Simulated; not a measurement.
A run. Input:

Input:
```yaml
crystal:
  lattice:
    - [0.0, 1.921944458, 1.921944458]
    - [1.921944458, 0.0, 1.921944458]
    - [1.921944458, 1.921944458, 0.0]
  atoms:
    - { symbol: Ir, position: [0.0, 0.0, 0.0] }
kpoints:
  mp_grid: { grid: [18, 18, 18] }
hamiltonian:
  xc: r2scan
  pseudopotentials: { kind: paw }
scf:
  occupations: { method: gaussian, width: 0.1 }
relax:
  f_tol: 0.002
  max_steps: 60
  cell: { stress_tol: 0.015 }
output: { eigenvalues: true }
```

Output (shortened):

```
Pseudopotential: Ir, paw, valence charge 17
Functional definition: r2SCAN
Crystal: 1 atoms, lattice volume = 14.199 Å³
Basis set: ecut = 500 eV, 339 PW (Γ), exchange–correlation on 80×80×80 points (64 copies of the dense FFT grid, shifted against one another)
Bands: 13, of which v1, the nominal top of the filled ones, is band 9 counted from 1 (8 counted from 0)
Symmetry: 48 space group operations
Space group: Fm-3m (ITA 225), of the structure as read, at distance tolerance 2.4e-5 Å
k-points: 195 of 5832
SCF iter   1: F=—  HF=-11948.700239 eV  |F-HF|=—  |Δ(HF+E_count)|=         —  Δρ=1.10e-2  dr2=7.68e-3  dr2_τ=3.71e-2  ethr=1.77e-3  ⟨swp⟩=5.1  Hψ=14565  notcnv=0
preconditioner: auto → none
SCF iter   2: F=—  HF=-11948.726578 eV  |F-HF|=—  |Δ(HF+E_count)|=   2.63e-2  Δρ=5.17e-3  dr2=8.55e-4  dr2_τ=4.41e-4  ethr=4.52e-5  ⟨swp⟩=2.0  Hψ=5759  notcnv=0  defer=83
SCF iter   3: F=—  HF=-11948.727257 eV  |F-HF|=—  |Δ(HF+E_count)|=   6.79e-4  Δρ=1.62e-3  dr2=7.99e-5  dr2_τ=2.64e-5  ethr=5.03e-6  ⟨swp⟩=2.0  Hψ=2990  notcnv=0  defer=83
SCF iter   4: F=—  HF=-11948.727334 eV  |F-HF|=—  |Δ(HF+E_count)|=   7.70e-5  Δρ=1.32e-4  dr2=9.01e-7  dr2_τ=9.92e-8  ethr=4.70e-7  ⟨swp⟩=2.2  Hψ=3499  notcnv=0  defer=83
iter 5 did not close the SCF: its close was put off for the readings that it lacked (scf_convergence_deferred on its scf_iter line)
SCF iter   5: F=-11948.727335 eV  HF=-11948.727335 eV  |F-HF|=4.11e-9  |Δ(HF+E_count)|=   7.98e-7  Δρ=3.39e-5  dr2=9.94e-8  dr2_τ=1.40e-8  ethr=5.30e-9  ⟨swp⟩=2.0  Hψ=3774  notcnv=0  defer=83
SCF iter   6: F=-11948.727335 eV  HF=-11948.727335 eV  |F-HF|=5.97e-10  |Δ(HF+E_count)|=   3.01e-8  Δρ=1.05e-5  dr2=1.06e-8  dr2_τ=9.19e-10  ethr=5.85e-10  ⟨swp⟩=3.6  Hψ=9390  notcnv=0
SCF 1 converged in 6 iterations: F = -11948.727335 eV  dr2 = 1.06e-8
relax step   1: F+E_penalty+E_count = -11948.72733476 eV  Δ(F+E_penalty+E_count) = +0.000e0 eV  max|allowed force component| = 0.000e0 eV/Å  Δτ_max = 0.0000 Å  P = +0.083 GPa  Ω = 14.199 Å³  (6 SCF iters, dr2 threshold 1.00e-7 eV, accepted)
Crystal: 1 atoms, lattice volume = 14.208 Å³
iter 1 solved again at ethr=1.74e-9 eV; its pass at ethr=3.10e-3 eV (dr2=2.95e-7 eV) is discarded
SCF iter   1: F=—  HF=-11948.727314 eV  |F-HF|=—  |Δ(HF+E_count)|=         —  Δρ=4.95e-5  dr2=3.13e-7  dr2_τ=1.41e-5  ethr=1.74e-9  ⟨swp⟩=2.0  Hψ=16275  notcnv=0
preconditioner: auto → none
SCF iter   2: F=—  HF=-11948.727326 eV  |F-HF|=—  |Δ(HF+E_count)|=   1.21e-5  Δρ=2.86e-5  dr2=9.51e-8  dr2_τ=5.06e-8  ethr=1.74e-9  ⟨swp⟩=2.0  Hψ=4196  notcnv=0
SCF iter   3: F=-11948.727326 eV  HF=-11948.727326 eV  |F-HF|=6.48e-10  |Δ(HF+E_count)|=   2.77e-8  Δρ=1.14e-5  dr2=1.04e-8  dr2_τ=2.49e-9  ethr=1.01e-10  ⟨swp⟩=2.9  Hψ=9340  notcnv=0
SCF 2 converged in 3 iterations: F = -11948.727326 eV  dr2 = 1.04e-8
relax step   2: F+E_penalty+E_count = -11948.72732626 eV  Δ(F+E_penalty+E_count) = +8.493e-6 eV  max|allowed force component| = 0.000e0 eV/Å  Δτ_max = 0.0000 Å  P = -0.154 GPa  Ω = 14.208 Å³  energy of the carried Pulay correction = -6.507e-6 eV  (3 SCF …
Crystal: 1 atoms, lattice volume = 14.202 Å³
iter 1 solved again at ethr=8.75e-10 eV; its pass at ethr=3.10e-3 eV (dr2=1.49e-7 eV) is discarded
SCF iter   1: F=—  HF=-11948.727328 eV  |F-HF|=—  |Δ(HF+E_count)|=         —  Δρ=3.37e-5  dr2=1.55e-7  dr2_τ=5.89e-6  ethr=8.75e-10  ⟨swp⟩=2.0  Hψ=16271  notcnv=0
preconditioner: auto → none
SCF iter   2: F=—  HF=-11948.727333 eV  |F-HF|=—  |Δ(HF+E_count)|=   5.06e-6  Δρ=1.75e-5  dr2=4.12e-8  dr2_τ=2.25e-8  ethr=8.75e-10  ⟨swp⟩=2.0  Hψ=4124  notcnv=0
SCF iter   3: F=—  HF=-11948.727333 eV  |F-HF|=—  |Δ(HF+E_count)|=   1.34e-8  Δρ=5.87e-6  dr2=4.13e-9  dr2_τ=6.01e-10  ethr=2.42e-10  ⟨swp⟩=2.6  Hψ=3641  notcnv=0
SCF iter   4: F=—  HF=-11948.727333 eV  |F-HF|=—  |Δ(HF+E_count)|=  2.04e-10  Δρ=2.43e-6  dr2=7.70e-10  dr2_τ=9.32e-11  ethr=2.43e-11  ⟨swp⟩=2.1  Hψ=3959  notcnv=0
SCF iter   5: F=—  HF=-11948.727333 eV  |F-HF|=—  |Δ(HF+E_count)|=  1.60e-10  Δρ=1.07e-6  dr2=1.56e-10  dr2_τ=1.00e-11  ethr=4.53e-12  ⟨swp⟩=2.5  Hψ=3386  notcnv=0
SCF iter   6: F=—  HF=-11948.727333 eV  |F-HF|=—  |Δ(HF+E_count)|=  6.00e-11  Δρ=4.57e-7  dr2=2.80e-11  dr2_τ=2.42e-12  ethr=9.16e-13 (applied; sched 1.00e-12)  ⟨swp⟩=2.0  Hψ=3532  notcnv=0
SCF iter   7: F=—  HF=-11948.727333 eV  |F-HF|=—  |Δ(HF+E_count)|=  5.46e-12  Δρ=1.77e-7  dr2=4.16e-12  dr2_τ=4.41e-13  ethr=1.65e-13 (applied; sched 1.00e-12)  ⟨swp⟩=2.1  Hψ=3468  notcnv=0
SCF iter   8: F=-11948.727333 eV  HF=-11948.727333 eV  |F-HF|=1.82e-12  |Δ(HF+E_count)|=  3.64e-12  Δρ=3.79e-8  dr2=1.85e-13  dr2_τ=1.87e-14  ethr=1.00e-12  ⟨swp⟩=4.3  Hψ=8446  notcnv=0
SCF 3 converged in 8 iterations: F = -11948.727333 eV  dr2 = 1.85e-13
relax step   3: F+E_penalty+E_count = -11948.72733328 eV  Δ(F+E_penalty+E_count) = +1.474e-6 eV  max|allowed force component| = 0.000e0 eV/Å  Δτ_max = 0.0000 Å  P =  0.000 GPa  Ω = 14.202 Å³  energy of the carried Pulay correction = -2.271e-6 eV  (8 SCF iters, accepted)
Crystal: 1 atoms, lattice volume = 14.202 Å³
iter 1 solved again at ethr=5.44e-9 eV; its pass at ethr=3.10e-3 eV (dr2=9.25e-7 eV) is discarded
SCF iter   1: F=—  HF=-11948.727339 eV  |F-HF|=—  |Δ(HF+E_count)|=         —  Δρ=1.79e-6  dr2=5.26e-11  dr2_τ=8.04e-10  ethr=5.44e-9  ⟨swp⟩=3.1  Hψ=21034  notcnv=0
preconditioner: auto → none
SCF iter   2: F=—  HF=-11948.727339 eV  |F-HF|=—  |Δ(HF+E_count)|=  2.66e-10  Δρ=9.97e-7  dr2=1.74e-11  dr2_τ=2.01e-11  ethr=3.10e-13 (applied; sched 1.00e-12)  ⟨swp⟩=3.0  Hψ=5035  notcnv=0
SCF iter   3: F=—  HF=-11948.727339 eV  |F-HF|=—  |Δ(HF+E_count)|=  1.09e-11  Δρ=2.08e-7  dr2=5.08e-12  dr2_τ=4.00e-12  ethr=1.02e-13 (applied; sched 1.00e-12)  ⟨swp⟩=2.0  Hψ=4024  notcnv=0
SCF iter   4: F=-11948.727339 eV  HF=-11948.727339 eV  |F-HF|=0.00e0  |Δ(HF+E_count)|=    0.00e0  Δρ=6.03e-8  dr2=2.20e-13  dr2_τ=2.72e-13  ethr=1.00e-12  ⟨swp⟩=3.0  Hψ=10028  notcnv=0
SCF 4 converged in 4 iterations: F = -11948.727339 eV  dr2 = 2.20e-13
relax step   4: F+E_penalty+E_count = -11948.72733876 eV  Δ(F+E_penalty+E_count) = -5.479e-6 eV  max|allowed force component| = 0.000e0 eV/Å  Δτ_max = 0.0000 Å  P =  0.000 GPa  Ω = 14.202 Å³  stress off target by 1.06e-5 GPa  SCF on the basis re-selected at …
basis re-selected at this cell: Δ(F+E_penalty+E_count) = -5.479e-6 eV, ΔP = +0.000 GPa vs the last step
SCF converged after 4 iterations
Stability not checked: this state was not tested for a lower state beside it, because too few of the mixer's solves of this state at the end of the SCF gave a …
Free energy (F): -11948.727339 eV
Harris-Foulkes:  -11948.727339 eV  (|F-HF|=0.00e0)
Internal energy: -11948.722422 eV  (E = F + TS)
E sigma→0 (E₀):  -11948.724881 eV
Entropy (-TS):   -0.004916 eV (-4.916 meV/atom)
Fermi energy:    25.498019 eV
--- Per-component energies (eV) ---
  E_band       = -102.489111
  E_kinetic    = 623.507330
  E_local      = -1070.617484  (includes V_loc(G=0)·N_el)
  E_nonlocal   = 73.924210
  E_hartree    = 411.635796
  E_xc         = -255.489508
  E_vxc        = -333.601643  (∫ρ·V_xc dr)
  E_paw        = -9249.698725  (= ΣΔE_a)
  E_vpaw       = -239.681353  (= ΣTr[D̂ρ^β])
  E_aug_tail   = -0.000017  (compensation charges beyond the density's cutoff)
  E_vtau       = 20.708268  (kinetic-family band-sum trace: ∫τ·v_τ [+ j·A + Jᵃ·Aᵃ] dr)
  E_ewald      = -2481.667131
  E_core_change = -0.316894  (= ΣΔE_core)
  E_smearing   = -0.004916  (= −TS)
  E_closure    = 0.000000  (closes the sum)
  Σ components = -11948.727339   (vs F -11948.727339, Δ=0.00e0)
  [band-id]    e_kinetic+e_local+e_nonlocal+2·e_hartree+e_vxc+e_vpaw+e_augmentation_tail+e_vtau = -102.489096   (vs E_band -102.489111, Δ=1.56e-5)
--- Forces (eV/Å), atoms counted from 1 ---
  atom   1  Ir     0.00000000     0.00000000     0.00000000
  max |Σ_I F_I| component: 0.0 eV/Å
--- Stress (GPa, compression-positive) ---
       -0.000011       0.000000       0.000000
        0.000000      -0.000011       0.000000
        0.000000       0.000000      -0.000011
  P = ⅓ Tr σ =  0.0000 GPa ( 0.000 kbar)
--- Band table (eV; the first three rows and the last of 195) ---
  k-point 0: bands = ["-69.4747", "-25.3082", "-25.3082", "-25.3082", "13.9872", "21.4748", "21.4748", "21.4748", "24.1724", "24.1724", "39.7225", "45.4949", "45.4949"]
  k-point 1: bands = ["-69.4725", "-25.3345", "-25.3118", "-25.3118", "14.1315", "21.3967", "21.5368", "21.5368", "24.1319", "24.1319", "39.9706", "44.8520", "45.7320"]
  k-point 2: bands = ["-69.4661", "-25.4099", "-25.3221", "-25.3221", "14.5487", "21.1969", "21.6983", "21.6983", "24.0444", "24.0444", "40.6528", "43.5046", "46.4237"]
  k-point 194: bands = ["-69.3764", "-25.9033", "-25.8198", "-25.6263", "18.9258", "19.9082", "21.0037", "23.6708", "27.0340", "34.0933", "34.1635", "35.5187", "39.3383"]
--- Relaxed structure (3 steps of the walk, 2 accepted, 1 SCFs on fresh bases) ---
  F+E_penalty+E_count = -11948.72733876 eV   max|allowed force component| = 0.000e0 eV/Å   (the final SCF, on the basis selected at the relaxed cell)
  cell:  # Å, volume = 14.2019 Å³
    - [0.0, 1.9220841522766752, 1.9220841522766752]
    - [1.9220841522766752, 0.0, 1.9220841522766752]
    - [1.9220841522766752, 1.9220841522766752, 0.0]
  atoms:
    - { symbol: Ir, position: [0.0, 0.0, 0.0] }
```

Cost: roughly 25 core-seconds on shared cores.

Symmetry was held in the r²SCAN relaxation. The run is not spin-polarised. Scalar-relativistic: spin–orbit coupling is off unless named, which matters more the heavier the elements.

Potentials: the later of the program's two PAW sets.

The program is a plane-wave DFT code.
